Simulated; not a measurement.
# How far is this InGaO from the hull?

All numbers below come from DFT PBE, scalar-relativistic, plane waves, PAW. All cells share a 420 eV cutoff and Γ-centred k meshes spaced about 0.3 Å⁻¹ or finer (0.25 for metals, 2π included). No spin polarisation.

Energies over the elements count from the elements' standard structures at the same level (O₂ as a molecule), with no fitted energy shifts.

Temperature and zero-point effects are left out. Weakly bound directions are ill-defined at this level, which has no dispersion term (InGaO P-3m1).

The competitors are the elements and 7 reference phases of this chemical system (from databases or known types: Ga2O, Ga2O3, In2O3, In3Ga, InGa, InGaO3, InO2), relaxed at the same level; other known phases may be missing.

The candidate was reached from: a cell proposed by chemical analogy.

```cif
data_structure
_symmetry_space_group_name_H-M 'P-3m1'
_symmetry_Int_Tables_number 164
_cell_length_a 3.1432
_cell_length_b 3.1432
_cell_length_c 14.4479
_cell_angle_alpha 90.000
_cell_angle_beta 90.000
_cell_angle_gamma 120.000
_cell_volume 123.62
loop_
_atom_site_label
_atom_site_type_symbol
_atom_site_symmetry_multiplicity
_atom_site_Wyckoff_symbol
_atom_site_fract_x
_atom_site_fract_y
_atom_site_fract_z
_atom_site_occupancy
In1 In 2 d 0.33333 0.66667 0.60223 1
Ga1 Ga 2 c 0.00000 0.00000 0.08712 1
O1 O 2 d 0.33333 0.66667 0.13747 1
```

Question: Where does it stand against these competitors?

Answer: Not stable. Its formation energy is -0.897 eV/atom. The lowest competing mixture at this composition is this:

| phase | space group | source | share of atoms | ΔE_f (eV/atom) |
| --- | --- | --- | --- | --- |
| In | - | element | 0.3333 | -0.0017 |
| Ga | - | element | 0.1111 | -0.0013 |
| Ga2O3 | C2/m (No. 12) | Materials Project | 0.5556 | -1.823 |

The lowest database cells of In (-0.0017) and Ga (-0.0013) lie slightly below the reference, hence the non-zero entries.

The mixture lies at -1.014 eV/atom, and the candidate lies 117 meV/atom above it (116 meV/atom from unrounded values). The candidate matches no cell in the subsets of the Crystallography Open Database and the Materials Project at hand. It is metastable at best. Phonons aren't part of this comparison.
